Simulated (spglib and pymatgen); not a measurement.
Ti5Si3 in P6₃/mcm

```cif
data_Si6Ti10
_chemical_formula_sum 'Ti10 Si6'
_space_group_name_H-M_alt 'P63/mcm'
_space_group_IT_number 193
_space_group_name_Hall '-P 6c 2'
_cell_length_a 7.44708
_cell_length_b 7.44708
_cell_length_c 5.11502
_cell_angle_alpha 90.000
_cell_angle_beta 90.000
_cell_angle_gamma 120.000
loop_
_atom_site_label
_atom_site_type_symbol
_atom_site_symmetry_multiplicity
_atom_site_Wyckoff_symbol
_atom_site_fract_x
_atom_site_fract_y
_atom_site_fract_z
_atom_site_occupancy
Ti1 Ti 4 d 0.33333 0.66667 0.00000 1
Ti2 Ti 6 g 0.25033 0.25033 0.75000 1
Si1 Si 6 g 0.39216 0.39216 0.25000 1
```

Describe the stacking of atomic layers parallel to (001) and the surface mesh of an ideal cut.

Surface mesh 7.447 Å × 7.447 Å, angle 120.0°, area 48.03 Å². The stacking repeats (up to a lateral shift) every 5.115 Å. Layers (atoms within 0.1 Å grouped), per mesh:

```csv
layer,height (Å),atoms,gap to next (Å)
1,0.00,Si3 Ti3,1.28
2,1.28,Ti2,1.28
3,2.56,Si3 Ti3,1.28
4,3.84,Ti2,1.28
```

Coordinates from mp-2108 of the Materials Project (computed, not measured). By spglib and pymatgen, symprec 0.01 Å.
